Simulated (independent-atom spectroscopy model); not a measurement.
# X-ray reflectivity of Ga₂O₃ / Si

Model calculation of the specular X-ray reflectivity by Parratt recursion with Névot-Croce roughness and Henke factors; no beam divergence or background; θ is the grazing angle of incidence, not 2θ. Photon energy 17479.3 eV; layers from the top.

```
layer  density (g/cm³)  thickness (nm)  roughness of its top (nm)
Ga₂O₃             5.86            3.99                       0.75
   Si             2.33       substrate                       0.73
```

(θ (°), log₁₀ R): (0.100, -0.05), (0.150, -0.79), (0.200, -1.20), (0.250, -1.59), (0.300, -1.99), (0.350, -2.42), (0.400, -2.92), (0.450, -3.53), (0.500, -4.30), (0.550, -4.79), (0.600, -4.59), (0.650, -4.52), (0.700, -4.61), (0.750, -4.80), (0.800, -5.08), (0.850, -5.45), (0.900, -5.92), (0.950, -6.54), (1.000, -7.39), (1.050, -7.91), (1.100, -7.65), (1.150, -7.61), (1.200, -7.74), (1.250, -7.99), (1.300, -8.33), (1.350, -8.77)

The reflectivity stays below one half from 0.15° on. Away from its ends the grid shows 2 minima deeper than 0.02 in log₁₀ R, and log₁₀ R is -8.8 at 1.35°.
